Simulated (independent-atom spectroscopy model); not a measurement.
Model calculation of the specular X-ray reflectivity by Parratt recursion with Névot-Croce roughness and Henke factors; no beam divergence or background; θ is the grazing angle of incidence, not 2θ. Photon energy 8047.8 eV (λ = 1.5406 Å).

Question: A film of LiNbO₃ lies on GaN (density 6.15 g/cm³, roughness 0.32 nm). What thickness, density and surface roughness give this curve?

(θ (°), log₁₀ R): (0.080, -0.01), (0.110, -0.01), (0.140, -0.02), (0.170, -0.03), (0.200, -0.03), (0.230, -0.05), (0.260, -0.07), (0.290, -0.30), (0.320, -0.27), (0.350, -1.55), (0.380, -0.99), (0.410, -1.73), (0.440, -1.97), (0.470, -1.61), (0.500, -1.98), (0.530, -2.77), (0.560, -2.16), (0.590, -2.15), (0.620, -2.72), (0.650, -2.99), (0.680, -2.51), (0.710, -2.59), (0.740, -3.23), (0.770, -3.27), (0.800, -2.84), (0.830, -2.95), (0.860, -3.62), (0.890, -3.59), (0.920, -3.15), (0.950, -3.25), (0.980, -3.91), (1.010, -3.94), (1.040, -3.45), (1.070, -3.51), (1.100, -4.13), (1.130, -4.32), (1.160, -3.74), (1.190, -3.74), (1.220, -4.30), (1.250, -4.75), (1.280, -4.03), (1.310, -3.97), (1.340, -4.44), (1.370, -5.26), (1.400, -4.33), (1.430, -4.18), (1.460, -4.57), (1.490, -5.82), (1.520, -4.64), (1.550, -4.40)

Answer: The curve was made with thickness 34.7 nm, density 4.16 g/cm³ and roughness 0.6 nm. In a fit the fringe spacing fixes the thickness, the fringe contrast the density (the film is lighter than the substrate, whose critical angle can dominate), and the decay at high angle the roughness. Three successive clear minima on this grid, from 1.25° to 1.49°, give λ/(2Δsin θ) ≈ 37 nm without a refraction correction.
